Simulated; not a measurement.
Values for one crystal, relaxed and computed with PBEsol in a plane-wave PAW code; other levels are named.

```yaml
volume_per_atom: 12.17 Å³
band_gap: 0.92 eV (direct)
valence_band_maximum: at Γ
electron_effective_mass: 0.17, 0.19, 0.19 mₑ (principal values)
HSE06 gap on the PBEsol cell: 2.76 eV
Electron effective mass with spin–orbit coupling: 0.17, 0.19, 0.19 mₑ (principal values)
debye_temperature_from_the_elastic_constants: 519 K
```

Which of these materials gives this?
A. SnO2, rutile
B. NiO, nearly rock salt
C. BaTiO3, P4mm (Ba on 1b, Ti on 1a, O on 2c, O on 1a)
D. Ta2O5, Pmmm (Pearson symbol oP7)

A, SnO2, rutile

Space group P4_2/mnm (rutile). The PBEsol relaxation kept the symmetry of its start. Scalar-relativistic: spin–orbit coupling is off unless named, which matters more the heavier the elements.

Potentials: the earlier of the program's two PAW sets. The files were generated under PBE; for other functionals the program regenerates the frozen cores, and for LDA and PBEsol the local potential too.
